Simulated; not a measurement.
SnO2 in space group P4_2/nmc (No. 137; Sn on 2a, O on 4d) under volume change, plane-wave PAW r²SCAN, shape and atoms relaxed at each volume.

```
V (Å³/atom)  E − E(relaxed) (meV/atom)  P (GPa)  gap on the k-mesh (eV)
-----------  -------------------------  -------  ----------------------
10.373                            54.3    18.86                    2.30
10.714                            22.4    11.28                    2.07
11.056                             5.2     5.05                    1.87
11.398                             0.0     0.01                    1.70
11.740                             4.5    -4.05                    1.56
12.082                               ?        ?                       ?
12.424                               ?        ?                       ?
```

Fill in the missing entries.


- 12.424, E − E(relaxed) (meV/atom): 34.8
- 12.424, P (GPa): -9.66
- 12.424, gap on the k-mesh (eV): 1.33
- 12.082, E − E(relaxed) (meV/atom): 16.6
- 12.082, P (GPa): -7.29
- 12.082, gap on the k-mesh (eV): 1.44

What does a third-order Birch–Murnaghan fit give for V₀, B₀ and B′?

V₀ = 11.40 Å³/atom, B₀ = 149 GPa, B′ = 6.3.

How does the gap respond to pressure near equilibrium?

dE_g/d ln V ≈ -5.2 eV, so dE_g/dP = −(dE_g/d ln V)/B₀ ≈ 35 meV/GPa (for the gap sampled on this mesh).

A made-up cell: these elements were put on the sites of a structure type; neither database checked (COD, Materials Project) lists it. It is not the phase usual at ambient conditions (space group No. 136). The cell was relaxed with r²SCAN under the symmetry of its start. At this level the phase is mechanically unstable. Spin–orbit coupling is left out wherever it is not named.

Potentials: the later of the program's two PAW sets.
